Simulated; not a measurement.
Relaxed-ion elastic tensor of Mn (bcc (W type), Im-3m) in GPa (Voigt order), LDA (plane waves, PAW); density 9.02 g/cm³, 10.11 Å³ per atom.

```tsv
	1	2	3	4	5	6
1	352	319	319	0.0	0.0	0.0
2	319	352	319	0.0	0.0	0.0
3	319	319	352	0.0	0.0	0.0
4	0.0	0.0	0.0	140	0.0	0.0
5	0.0	0.0	0.0	0.0	140	0.0
6	0.0	0.0	0.0	0.0	0.0	140
```

Is the crystal mechanically stable?

Yes: the smallest eigenvalue of C is 33.5 GPa.

Work out the Voigt, Reuss and Hill averages.

K_V = 330, K_R = 330, K_H = 330; G_V = 90.7, G_R = 35.5, G_H = 63.1 GPa.

Give Young's modulus, Poisson's ratio, Pugh's ratio and the universal anisotropy index.

E = 9KG/(3K + G) = 178 GPa; ν = 0.41; K/G = 5.22 (ductile by the Pugh limit of 1.75); A_U = 5G_V/G_R + K_V/K_R − 6 = 7.77.

Estimate the sound speeds and the Debye temperature.

v_l = √((K + 4G/3)/ρ) = 6770 m/s, v_t = √(G/ρ) = 2640 m/s, mean 3000 m/s; Θ = (h/k)(3n/4πV)^(1/3) v_m = 413 K.

Give the Zener ratio and Young's modulus along [100], [110] and [111].

A = 2C44/(C11 − C12) = 8.35; 1/E = S11 − 2(S11 − S12 − S44/2)Γ with Γ = 0, 1/4, 1/3 gives 49.5, 141, 368 GPa.

Solve the Christoffel equation for the three sound speeds along [100], [110], [111].

Eigenvalues of C_ijkl n_j n_l equal ρv². In km/s, slowest first: [100] 3.94, 3.94, 6.25; [110] 1.36, 3.94, 7.26; [111] 2.53, 2.53, 7.56.

This is a known high-temperature phase of the composition, computed here at zero pressure and temperature. The LDA relaxation kept the symmetry of its start; its stability against distortions is not shown here. The workflow began spin-polarised and lost its moments. The cell computed holds one magnetic atom, so no antiferromagnetic order was within reach. The volume moved by -31 % from the start of the relaxation. The volume fell by over 15 % from the filed cell, which may lack light atoms or belong to other conditions. As this level gives no gap, shear constants depend on the k-mesh and smearing (Fermi–Dirac, 0.1 eV here). On the denser mesh and wider smearing of the elastic run this cell carries a stress of 0.6 GPa.

Potentials: the later of the program's two PAW sets.
